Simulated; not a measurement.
# Field gradients of NaGe₄P₃O₁₂ from run to run

Cell of run 1: a refined structure from the COD whose atoms were relaxed with PBE, the cell held.

Space group R3c:H (No. 161); a = 9.3770, c = 23.4800 Å, γ = 120.00°.

```csv
site,Wyckoff,site symmetry,x,y,z
Na,6a,3.,0.0000,0.0000,0.2856
Ge3,6a,3.,0.0000,0.0000,0.9274
Ge5,18b,1,0.8041,0.0730,0.5641
P,18b,1,0.4523,0.9982,0.5250
O17,18b,1,0.9257,0.7396,0.2365
O23,18b,1,0.3156,0.8238,0.5441
O29,18b,1,0.8921,0.2665,0.5157
O35,18b,1,0.8596,0.2070,0.6336
```

One atom of each set is listed; the run and its k-mesh use a cell of 40 atoms with edges of 9.52, 9.52, 9.52 Å.

All runs are DFT with the program (plane waves and PAW, scalar-relativistic unless spin–orbit coupling is named, Γ-centred meshes, Fermi–Dirac smearing where given) in this cell.

Run 1: PBE, atoms relaxed; 420 eV, 3×3×3 k-points, smearing 0.02 eV.
Run 2: r2SCAN, at the relaxed atoms; 500 eV, 3×3×3 k-points, smearing 0.02 eV.
Run 3: PBEsol, at the relaxed atoms; 420 eV, 3×3×3 k-points, smearing 0.02 eV.

(1) What does each run give, and what moves the gradients most?

Answers

(1) 

```csv
run,Ge3 V_zz (η),Ge5 V_zz (η),O29 V_zz (η),O35 V_zz (η)
1,-16.96 (0.00),-15.94 (0.08),10.60 (0.43),9.69 (0.61)
2,-18.25 (0.00),-17.31 (0.07),10.83 (0.42),9.91 (0.61)
3,-16.67 (0.00),-15.65 (0.09),10.40 (0.43),9.50 (0.62)
```

V_zz in 10²¹ V/m²; 4 of the 8 sets of like atoms are followed. Against run 1, the gradient tensors on these sites move by at most 1.38 in run 2 (Ge5), 0.30 in run 3 (Ge5).

In runs 2, 3 the atoms aren't at the calculated equilibrium (largest force 0.63, 0.38 eV/Å).

Timing: 3 timed runs behind this (inputs of 40 atoms) needed 2.6 to 13 min of wall time each, on one thread of Intel Xeon Platinum 8259CL (Skylake/Cascade Lake). Launch command: `dft run input.yaml --threads 1 --pin off --max-ram 3072MiB --backend cpu --events-out ev --progress --plain --runs-dir out`. The hosts were shared, and the program was a development build.
